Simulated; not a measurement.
A trial cell of Cd2SeS went into the relaxation workflow.

A trial structure of Cd2SeS was built thus: random cell by space group and Wyckoff sites (P6/mmm, No. 191). Lengths were set from tabulated atomic sizes, so they are only a guess.

```cif
data_structure
_symmetry_space_group_name_H-M 'P 1'
_symmetry_Int_Tables_number 1
_cell_length_a 4.0171
_cell_length_b 4.0171
_cell_length_c 7.6062
_cell_angle_alpha 90.000
_cell_angle_beta 90.000
_cell_angle_gamma 120.000
_cell_volume 106.30
loop_
_atom_site_label
_atom_site_type_symbol
_atom_site_fract_x
_atom_site_fract_y
_atom_site_fract_z
_atom_site_occupancy
Cd1 Cd 0.00000 0.00000 0.23973 1
Cd2 Cd 0.00000 0.00000 0.76027 1
Se1 Se 0.00000 0.00000 0.50000 1
S1 S 0.00000 0.00000 0.00000 1
```

The calculation used an electronic-structure code, DFT PBE, scalar-relativistic, plane waves, PAW.

Input of the final relaxation:

```yaml
crystal:
  lattice:
    - [4.8636264007, 0.0, 0.0]
    - [-2.4318132004, 4.2120240176, 0.0]
    - [0.0, 0.0, 9.4287175821]
  atoms:
    - { symbol: Cd, position: [0.0, 0.0, 0.2437315014] }
    - { symbol: Cd, position: [0.0, 0.0, 0.7562684986] }
    - { symbol: Se, position: [0.0, 0.0, 0.5] }
    - { symbol: S, position: [0.0, 0.0, 0.0] }
basis:
  ecutwfc: 420
kpoints:
  mp_grid: { grid: [12, 12, 6] }
hamiltonian:
  xc: pbe
scf:
  occupations: { method: gaussian, width: 0.1 }
output:
  forces: true
  stress: true
  eigenvalues: true
  write_density: true
  write_potential: true
  elf: true
  volumetric_format: npy
relax:
  adjacent_minimum: "off"
  f_tol: 0.01
  max_steps: 80
  cell: { stress_tol: 0.05 }
```

```bash
dft run input.yaml --threads 1 --pin off --max-ram 2560MiB --backend cpu --events-out ev --progress --plain --runs-dir out
```

Last lines of the log:

```
  atom   1  Cd     0.00000000     0.00000000    -0.00028075
  atom   2  Cd     0.00000000     0.00000000     0.00028075
  atom   3  Se     0.00000000     0.00000000     0.00000000
  atom   4  S      0.00000000     0.00000000     0.00000000
--- Stress (GPa, compression-positive) ---
       -0.008992       0.000000       0.000000
        0.000000      -0.008992       0.000000
        0.000000       0.000000      -0.013540
  P = ⅓ Tr σ = -0.0105 GPa (-0.105 kbar)
--- Band table (eV; the first three rows and the last of 76) ---
  k-point 0: bands = ["-103.3403", "-103.3403", "-64.4203", "-64.4200", "-64.4015", "-64.4015", "-64.4015", "-64.4015", "-47.0444", "-46.9653", "-46.9653", "-46.7800", "-46.7800", "-13.1238", "-12.0657", "-10.2090", "-9.3184", "-9.3184", "-9.2376", "-9.2376", "-9.1245", "-9.1245", "-9.1225", "-9.122
  k-point 1: bands = ["-103.3403", "-103.3402", "-64.4202", "-64.4200", "-64.4015", "-64.4015", "-64.4015", "-64.4015", "-47.0444", "-46.9653", "-46.9653", "-46.7800", "-46.7800", "-13.0771", "-12.1880", "-10.0374", "-9.3131", "-9.3131", "-9.2431", "-9.2431", "-9.1244", "-9.1244", "-9.1226", "-9.122
  k-point 2: bands = ["-103.3403", "-103.3402", "-64.4202", "-64.4200", "-64.4015", "-64.4015", "-64.4015", "-64.4015", "-47.0444", "-46.9653", "-46.9653", "-46.7800", "-46.7800", "-12.9402", "-12.4507", "-9.6412", "-9.2989", "-9.2989", "-9.2579", "-9.2579", "-9.1240", "-9.1240", "-9.1229", "-9.1229
  k-point 75: bands = ["-103.3403", "-103.3402", "-64.4201", "-64.4201", "-64.4015", "-64.4015", "-64.4015", "-64.4015", "-47.0444", "-46.9653", "-46.9653", "-46.7800", "-46.7800", "-12.7377", "-12.7000", "-9.2836", "-9.2836", "-9.2752", "-9.2752", "-9.2718", "-9.1228", "-9.1228", "-9.1222", "-9.122
End of that report.
Error: SIGTERM received: cancelled by the caller after 13 completed ionic steps
```

Question: Why is there no result?

Answer: The run was cut off at its time limit. It had made 13 ionic steps, with the energy down by 0.023 eV/atom and the largest force component at 0.000 eV/Å. The volume went from 48.3 to 72.6 Å³/atom. No property of the compound can be read from it.

The run took 3.9 min on 1 thread of Intel(R) Xeon(R) 6975P-C (Granite Rapids), on a shared host, peak memory 0.87 GiB.
